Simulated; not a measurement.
Consider the following.

SnC:
```xyz
2
Lattice="0.0000 2.5169 2.5169 2.5169 0.0000 2.5169 2.5169 2.5169 0.0000" Properties=species:S:1:pos:R:3 pbc="T T T"
Sn     0.0000     0.0000     0.0000
C      1.2584     1.2584     1.2584
```

This is the PBEsol-relaxed structure.

All from PBEsol in a plane-wave PAW code, unless another level is named. Give the formation energy from the elements (no fitted shifts).

0.78 eV/atom.

And the hole effective mass, band 3 of 3 at the edge?

0.076 along [100], 0.067 along [110], 0.065 along [111] (mₑ).

And the band gap?

0.77 eV (direct).

What about the weight of the valence-edge state by species (Voronoi cells)?

C 85 %, Sn 15 %.

Space group F-43m (zinc blende). The start of the workflow was typed in or built on a structure type; neither database checked (COD, Materials Project) lists it. Whether it is the stable phase at ambient conditions was not checked. The cell was relaxed with PBEsol under the symmetry of its start; of distortions, only those at the zone centre were tested. Its formation energy is positive at this level, so the cell may be metastable or incomplete. The references are the lowest solids computed at this level, not always the standard phases. Scalar-relativistic: spin–orbit coupling is off unless named, which matters more the heavier the elements.

Potentials: the earlier of the program's two PAW sets. The files were generated under PBE; for other functionals the program regenerates the frozen cores, and for LDA and PBEsol the local potential too.
